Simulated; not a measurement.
SnMo3C:
```
CELL_PARAMETERS angstrom
      4.21216     0.00000     0.00000
      0.00000     4.21216     0.00000
      0.00000     0.00000     4.21216
ATOMIC_POSITIONS crystal
  Sn 0.00000 0.00000 0.00000
  Mo 0.00000 0.50000 0.50000
  Mo 0.50000 0.00000 0.50000
  Mo 0.50000 0.50000 0.00000
  C  0.50000 0.50000 0.50000
```

Relaxed with PBE. Special points in fractions of this cell's reciprocal vectors: Γ (0.000, 0.000, 0.000); X (0.000, 0.500, 0.000); M (0.500, 0.500, 0.000); R (0.500, 0.500, 0.500).

### Question
List the band energies nearest the Fermi level at these points for PBE with spin–orbit coupling (plane waves, PAW).

### Answer
In eV from the Fermi level; about four levels below and three above (degenerate sets whole), none deeper than 8.9 eV; points with the same levels are listed once.

```tsv
k	below	above
Γ	-2.34 -2.34 -2.34 -2.34 -2.26 -2.26	0.09 0.09 0.09 0.09
X	-0.97 -0.97 -0.67 -0.67	0.01 0.01 0.12 0.12
M	-1.23 -1.23 -0.06 -0.06	0.01 0.01 0.81 0.81
R	-1.29 -1.29 -1.29 -1.29 -1.24 -1.24	0.79 0.79 0.79 0.79
```

Space group Pm-3m (anti-perovskite). The start of the workflow was typed in or built on a structure type; neither database checked (COD, Materials Project) lists it. Its standing as an ambient phase is unchecked. The cell was relaxed with PBE under the symmetry of its start; its stability against distortions is not shown here. No spin polarisation was allowed.

Potentials: the earlier of the program's two PAW sets.
